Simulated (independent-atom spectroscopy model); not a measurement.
**La₃Si₂S₈I: ion backscattering**

Material: La₃Si₂S₈I, density 4.038 g/cm³ (from a DFT-relaxed cell). Calculated for a thin film: kinematic factor at the mean atomic weight, Rutherford cross section in the laboratory frame with L'Ecuyer screening, area = atoms × cross section. Energy loss, isotope splitting and nuclear resonances are left out, resolution is ideal, and atoms about as light as the ion give no peak.

Conditions: 2.3 MeV ⁴He ions, scattering angle 120°.

```tsv
energy (keV)	assignment	relative intensity	kinematic factor	cross section (b/sr)
1495	Si	4.0	0.6500	0.333
1578	S	20.8	0.6861	0.437
2092	I	28.8	0.9097	4.85
2109	La	100.0	0.9172	5.60
```

Problem. How do the shares of the listed intensity compare with the atomic fractions?

Solution. La: 65.1 % of the intensity, 21.4 % of the atoms; I: 18.8 % of the intensity, 7.1 % of the atoms; S: 13.6 % of the intensity, 57.1 % of the atoms; Si: 2.6 % of the intensity, 14.3 % of the atoms. The Rutherford cross section grows roughly as Z².
